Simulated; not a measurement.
BaTe:
```
CELL_PARAMETERS angstrom
      5.84531     0.00000     0.00000
     -2.92266     5.06219     0.00000
      0.00000     0.00000    33.00000
ATOMIC_POSITIONS crystal
  Ba 0.33333 0.66667 0.44995
  Te 0.66667 0.33333 0.44630
  Te 0.33333 0.66667 0.55370
  Ba 0.66667 0.33333 0.55005
```
Free-standing layer in the xy plane with vacuum along z and no interaction between images.

Relaxed with r²SCAN+D4.

**Question.** All from r²SCAN+D4 (plane waves, PAW), unless another level is named. Give the hole effective mass, in the valley at K.

**Answer.** 3.0 mₑ.

**Question.** And the electron effective mass, in the valley at K?

**Answer.** 0.63 mₑ.

**Question.** And the ionisation potential (Kohn–Sham)?

**Answer.** 4.81 eV.

**Question.** Predict the electron affinity (Kohn–Sham).

**Answer.** 1.70 eV.

Space group P-3m1. The layer was typed in or built on a layer type; whether it exists free-standing was not checked. The r²SCAN+D4 relaxation kept the symmetry of its start; its stability against distortions is not shown here. Scalar-relativistic: spin–orbit coupling is off unless named, which matters more the heavier the elements.

Potentials: the later of the program's two PAW sets.

Edges and masses are those of Kohn–Sham bands, whose gap is no quasiparticle gap.
